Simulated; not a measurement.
Cs₂CaP₂O₇ in space group Cm (No. 8; Pearson symbol mS24) under volume change, r²SCAN (plane waves, PAW), shape and atoms relaxed at each volume.

```tsv
V (Å³/atom)	E − E(relaxed) (meV/atom)	P (GPa)	gap on the k-mesh (eV)
15.135	28.4	6.68	6.27
15.634	11.8	4.04	6.12
16.133	2.8	1.84	5.97
16.632	0.0	0.00	5.82
17.131	2.5	-1.57	5.67
17.630	9.5	-2.89	5.52
18.129	20.3	-3.99	5.37
```

### Question
What does a third-order Birch–Murnaghan fit give for V₀, B₀ and B′?

### Answer
V₀ = 16.63 Å³/atom, B₀ = 56.7 GPa, B′ = 4.7.

### Question
How does the gap respond to pressure near equilibrium?

### Answer
dE_g/d ln V ≈ -5.0 eV, so dE_g/dP = −(dE_g/d ln V)/B₀ ≈ 89 meV/GPa (for the gap sampled on this mesh).

The workflow started from a Materials Project entry (that database holds measured and hypothetical structures alike); the Crystallography Open Database copy checked does not list it. Whether it is the stable phase at ambient conditions was not checked. The cell was relaxed with r²SCAN under the symmetry of its start; its stability against distortions is not shown here. Scalar-relativistic: spin–orbit coupling is off unless named, which matters more the heavier the elements.

Potentials: the later of the program's two PAW sets.
